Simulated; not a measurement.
Yb:
```xyz
2
Lattice="3.6550 0.0000 0.0000 -1.8275 3.1653 0.0000 0.0000 0.0000 6.0350" Properties=species:S:1:pos:R:3 pbc="T T T"
Yb     1.8275     1.0551     4.5262
Yb     0.0000     2.1102     1.5087
```

Relaxed with r²SCAN. Special points in fractions of this cell's reciprocal vectors: Γ (0.000, 0.000, 0.000); M (0.500, 0.000, 0.000); K (0.333, 0.333, 0.000); A (0.000, 0.000, 0.500); L (0.500, 0.000, 0.500); H (0.333, 0.333, 0.500).

**Question.** List the band energies nearest the Fermi level at these points for plane-wave PAW r²SCAN with spin–orbit coupling.

**Answer.** In eV from the Fermi level; about four levels below and three above (degenerate sets whole), none deeper than 8.9 eV; points with the same levels are listed once.

```json
[
 {"k": "Γ", "below": "-0.15 -0.15 -0.14 -0.14 -0.13 -0.13", "above": "0.25 0.25 3.00 3.00"},
 {"k": "M", "below": "-0.13 -0.13 -0.13 -0.13 -0.04 -0.04", "above": "0.22 0.22 1.79 1.79"},
 {"k": "K", "below": "-0.13 -0.13 -0.11 -0.11", "above": "0.30 0.30 1.78 1.78"},
 {"k": "A", "below": "-0.13 -0.13 -0.13 -0.13", "above": "1.64 1.64 1.64 1.64"},
 {"k": "L", "below": "-0.13 -0.13 -0.13 -0.13", "above": "0.44 0.44 0.44 0.44"},
 {"k": "H", "below": "-0.15 -0.15 -0.15 -0.15", "above": "0.00 0.00 0.26 0.26"}
]
```

Space group P6_3/mmc (hcp (Mg type)). The workflow started from a Materials Project entry (that database holds measured and hypothetical structures alike); the Crystallography Open Database files this formula in space group No. 194, but the cells were not matched. It is not the phase usual at ambient conditions (space group No. 225). Symmetry was held in the r²SCAN relaxation; whether a distortion lowers the energy is not shown. The run is not spin-polarised. The 4f shell is in the valence. No Hubbard U is applied.

Potentials: the later of the program's two PAW sets.
